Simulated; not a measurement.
Y:
```xyz
2
Lattice="0.0000 3.4153 3.4153 3.4153 0.0000 3.4153 3.4153 3.4153 0.0000" Properties=species:S:1:pos:R:3 pbc="T T T"
Y      0.0000     0.0000     0.0000
Y      1.7077     1.7077     1.7077
```

This is the PBEsol-relaxed structure.

Task: All from the unnamed program at the PBEsol level (PAW), unless another level is named. Estimate the elastic constants (relaxed ions, GPa).

Result: C11 = -19.0, C12 = 29.6, C44 = -131.

Task: Give the highest zone-centre frequency.

Result: 10.5 meV.

Space group Fd-3m (diamond). The start of the workflow was typed in or built on a structure type; neither database checked (COD, Materials Project) lists it. It is not the phase usual at ambient conditions (space group No. 194). The cell was relaxed with PBEsol under the symmetry of its start. At this level the phase is mechanically unstable. No spin polarisation was allowed. The volume moved by -24 % from the start of the relaxation. As this level gives no gap, shear constants depend on the k-mesh and smearing (Fermi–Dirac, 0.1 eV here).

Potentials: the earlier of the program's two PAW sets. The files were generated under PBE; for other functionals the program regenerates the frozen cores, and for LDA and PBEsol the local potential too.
